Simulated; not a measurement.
A starting guess for ZrAg:

```xyz
4
Lattice="1.7124 -5.2070 0.0000 1.7124 5.2070 0.0000 0.0000 0.0000 4.2979" Properties=species:S:1:pos:R:3 pbc="T T T"
Zr     1.7124    -1.4476     1.0745
Ag     1.7124    -4.3531     1.0745
Zr     1.7124     1.4476     3.2234
Ag     1.7124     4.3531     3.2234
```

### Question
What pressure and largest force component does plane-wave PAW PBEsol find here?

### Answer
6.9 GPa and 1.22 eV/Å.

### Question
Cell and atoms are relaxed under the start's symmetry. What changes?

### Answer
The volume grows by 0.5 % and the energy changes by -134 meV/atom; space group Cmcm. Structure at the end of this first relaxation, on a 10×10×8 k-mesh:
```xyz
4
Lattice="1.4323 -5.7014 0.0000 1.4323 5.7014 0.0000 0.0000 0.0000 4.7168" Properties=species:S:1:pos:R:3 pbc="T T T"
Zr     1.4323    -1.8530     1.1792
Ag     1.4323    -4.9000     1.1792
Zr     1.4323     1.8530     3.5376
Ag     1.4323     4.9000     3.5376
```

The start of the workflow was typed in or built on a structure type; neither database checked (COD, Materials Project) lists it. COD files the formula under space group No. 129. Whether it is the stable phase at ambient conditions was not checked. The cell was relaxed with PBEsol under the symmetry of its start; its stability against distortions is not shown here. No spin polarisation was allowed.

Potentials: the earlier of the program's two PAW sets. The files were generated under PBE; for other functionals the program regenerates the frozen cores, and for LDA and PBEsol the local potential too.
